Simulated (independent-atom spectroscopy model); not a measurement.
## Photoelectron survey of LaCu₂Ge₂

Material: LaCu₂Ge₂, density 7.565 g/cm³ (from a DFT-relaxed cell). Simulated without chemical shifts from Dirac-Slater cross sections, dipole angular factors and TPP-2M paths; analyser transmission is flat. The TPP-2M gap parameter is set to 0, which shortens the paths if the solid is an insulator. Listed are full shells bound by more than 14 eV, with kinetic energy above 150 eV and area above 1 % of the strongest (a doublet is listed only if both partners pass the cuts on binding and kinetic energy, and then whole if its stronger partner passes 1 %); Auger lines and the 2s levels of N, O and F are left out, and shallow levels are bands in real solids.

Conditions: photon energy 1253.6 eV, 90° between source and analyser.

```csv
binding energy (eV),assignment,relative intensity
16.8,La 5p3/2,3.3
19.3,La 5p1/2,1.6
29.2,Ge 3d5/2,14.0
29.8,Ge 3d3/2,9.6
34.3,La 5s,1.7
75.1,Cu 3p3/2,24.6
77.3,Cu 3p1/2,12.7
102.5,La 4d5/2,26.9
105.3,La 4d3/2,18.6
120.8,Ge 3p3/2,34.3
122.5,Cu 3s,13.8
124.9,Ge 3p1/2,17.6
180.1,Ge 3s,16.8
196.0,La 4p3/2,18.1
205.8,La 4p1/2,8.5
274.7,La 4s,7.3
836.0,La 3d5/2,90.1
853.0,La 3d3/2,59.6
932.7,Cu 2p3/2,100.0
952.3,Cu 2p1/2,49.2
1096.7,Cu 2s,21.9
```

Question: How do the shares of the listed intensity compare with the atomic fractions?

Answer: La: 42.9 % of the intensity, 20.0 % of the atoms; Cu: 40.4 % of the intensity, 40.0 % of the atoms; Ge: 16.8 % of the intensity, 40.0 % of the atoms. Subshell cross sections and mean free paths differ from peak to peak.
